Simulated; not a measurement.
MgS:
```yaml
crystal:
  lattice:
    - [0.00000, 2.60245, 2.60245]
    - [2.60245, 0.00000, 2.60245]
    - [2.60245, 2.60245, 0.00000]
  atoms:
    - { symbol: Mg, position: [0.00000, 0.00000, 0.00000] }
    - { symbol: S, position: [0.50000, 0.50000, 0.50000] }
```

Relaxed with r²SCAN.

Give charges and volumes of the independent atoms from Bader basins, DFT-r²SCAN with PAW potentials.



```
atom  Bader charge (e)  Bader volume (Å³)
----  ----------------  -----------------
Mg1              +1.71                5.6
S2               -1.71               29.6
```

Space group Fm-3m (rock salt). The cell was relaxed with r²SCAN under the symmetry of its start.

Potentials: the earlier of the program's two PAW sets. The files were generated under PBE; for other functionals the program regenerates the frozen cores, and for LDA and PBEsol the local potential too.
